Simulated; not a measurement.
InP (zinc blende, F-43m) under volume change, r²SCAN (plane waves, PAW), scaled uniformly.

```tsv
V (Å³/atom)	E − E(relaxed) (meV/atom)	P (GPa)	gap on the k-mesh (eV)
23.441	53.1	7.98	1.57
24.213	22.2	4.87	1.39
24.986	5.3	2.24	1.21
25.759	0.0	0.01	1.03
26.532	…	…	…
27.305	…	…	…
28.077	37.8	-4.83	0.53
```

Q: What belongs in the gaps?

A: 
- 26.532, E − E(relaxed) (meV/atom): 4.7
- 26.532, P (GPa): -1.88
- 26.532, gap on the k-mesh (eV): 0.86
- 27.305, E − E(relaxed) (meV/atom): 17.7
- 27.305, P (GPa): -3.48
- 27.305, gap on the k-mesh (eV): 0.69

Q: What does a third-order Birch–Murnaghan fit give for V₀, B₀ and B′?

A: V₀ = 25.76 Å³/atom, B₀ = 68.2 GPa, B′ = 4.5.

Q: How does the gap respond to pressure near equilibrium?

A: dE_g/d ln V ≈ -5.8 eV, so dE_g/dP = −(dE_g/d ln V)/B₀ ≈ 85 meV/GPa (for the gap sampled on this mesh).

The cell was relaxed with r²SCAN under the symmetry of its start. Scalar-relativistic: spin–orbit coupling is off unless named, which matters more the heavier the elements.

Potentials: the later of the program's two PAW sets.
